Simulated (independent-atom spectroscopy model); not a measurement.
Simulated microprobe data: single-scattering Monte Carlo (8000 tracks, Dirac elastic cross sections, Joy-Luo stopping), k-ratios against notional pure-element standards, absorption on the way out, no fluorescence or Coster-Kronig feeding. H to Be give no line.

Task: At 20 keV and take-off angle 40° a compound of density 6.894 g/cm³ gives the k-ratios V Kα 0.534, Ge Lα 0.268. It holds only these elements. What is its simplest formula?

Result: The composition follows by iterating the matrix correction: V₅Ge₃, with mass fractions V 53.9 %, Ge 46.1 %. The matrix corrections, mass fraction over k-ratio, are V 1.01, Ge 1.72; the escaping fractions of the generated X-rays are V 0.94, Ge 0.35.

Run: 1.1 s of CPU time on 1 thread of Intel(R) Xeon(R) Processor @ 2.60GHz (shared host), peak memory 0.87 GiB. The time includes the standards where they had not yet been cached.
